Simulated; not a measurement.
B:
```yaml
crystal:
  lattice:
    - [1.60644, 0.00000, 0.00000]
    - [0.00000, 2.86239, 0.00000]
    - [0.00000, 0.00000, 28.00000]
  atoms:
    - { symbol: B, position: [0.00000, 0.00000, 0.48382] }
    - { symbol: B, position: [0.50000, 0.50000, 0.51618] }
```
Free-standing layer in the xy plane with vacuum along z and no interaction between images.

Relaxed with r²SCAN+D4.

Q: Tabulate the total density of states from r²SCAN+D4 (plane waves, PAW).

A: States/eV per cell of 2 atoms, means over 0.25 eV bins, energy of the bin centre from the Fermi level.

```tsv
E (eV)	total
-7.85	0.31
-7.60	0.32
-7.35	0.42
-7.10	0.62
-6.85	0.54
-6.60	0.63
-6.35	0.67
-6.10	0.79
-5.85	0.72
-5.60	0.66
-5.35	0.63
-5.10	0.65
-4.85	0.60
-4.60	0.56
-4.35	0.54
-4.10	0.54
-3.85	0.56
-3.60	0.26
-3.35	0.26
-3.10	0.26
-2.85	0.26
-2.60	0.27
-2.35	0.27
-2.10	0.28
-1.85	0.29
-1.60	0.31
-1.35	0.35
-1.10	0.60
-0.85	0.52
-0.60	0.42
-0.35	0.37
-0.10	0.34
0.15	0.32
0.40	0.31
0.65	0.29
0.90	0.28
1.15	0.27
1.40	0.27
1.65	0.26
1.90	0.26
2.15	0.25
2.40	0.25
2.65	0.24
2.90	0.24
3.15	0.25
3.40	0.28
3.65	0.60
3.90	0.57
4.15	0.54
4.40	0.56
4.65	0.47
```

Space group Pmmn (striped borophene-type). The layer was typed in or built on a layer type; whether it exists free-standing was not checked. The cell was relaxed with r²SCAN+D4 under the symmetry of its start; whether a distortion lowers the energy is not shown.

Potentials: the later of the program's two PAW sets.
